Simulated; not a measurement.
The relaxed structure here is a generated cell of TaS2: the first start was made by placing the elements on the sites of a structure type, and the end was not matched to a known phase here, so it may be hypothetical. Known forms of TaS2 include space group No. 164.

The end point of a relaxation of TaS2. Space group I4₁/amd (No. 141), anatase type. Calculation: PBEsol (plane waves to 420 eV, PAW, scalar-relativistic).

```xyz
6
Lattice="-2.4031 2.4031 4.7981 2.4031 -2.4031 4.7981 2.4031 2.4031 -4.7981" Properties=species:S:1:pos:R:3 pbc="T T T"
Ta     0.0000     0.0000     0.0000
Ta     0.0000     2.4031     2.3991
S      0.0000     0.0000     2.4903
S      2.4031     0.0000     4.7069
S      0.0000     0.0000     7.1060
S      2.4031     0.0000     0.0912
```

* **Volume per atom**: 18.47 Å³
* **Band gap**: no gap (metallic)
* **Density of states at the Fermi level**: about 0.44 states/eV/atom (0.05 eV Fermi–Dirac broadening, 11×11×11 k-mesh)
* **Shortest distances**: S–Ta 2.40 Å; S–S 3.27 Å; Ta–Ta 3.40 Å
* **k-mesh**: 11×11×11

Band energies at high-symmetry points (eV from the Fermi level; labels of this space group; no spin-orbit coupling), from −5 eV up to 1.0 eV:

```tsv
point	energies
Γ	-4.61 -4.61 -4.59 -4.59 -4.32 -4.12 -2.42 -2.42 -1.73 -0.74 -0.67 -0.67 -0.29 -0.29 0.23
X	-4.04 -4.04 -3.40 -3.40 -0.84 -0.84
P	-4.67 -4.67 -2.74 -2.74 -0.91 -0.91
N	-4.74 -4.71 -4.20 -4.00 -3.66 -3.49 -2.85 -1.59 -1.29 -0.66
M	-4.69 -4.69 -2.83 -2.83 -2.75 -2.75 -2.42 -2.42 -1.78 -1.78 -1.02 -1.02 -0.87 -0.87
S	-4.91 -4.78 -4.04 -3.73 -3.61 -2.42 -2.38 -2.30 -1.90 -1.34 0.77
S0	-4.91 -4.78 -4.04 -3.73 -3.61 -2.42 -2.38 -2.30 -1.90 -1.34 0.77
R	-3.91 -3.91 -3.38 -3.38 -1.12 -1.12 0.96 0.96
```

The calculation was run without spin polarisation, so magnetic order was not tested.

The run could not lose the symmetry of its start, so the end can be a saddle point.
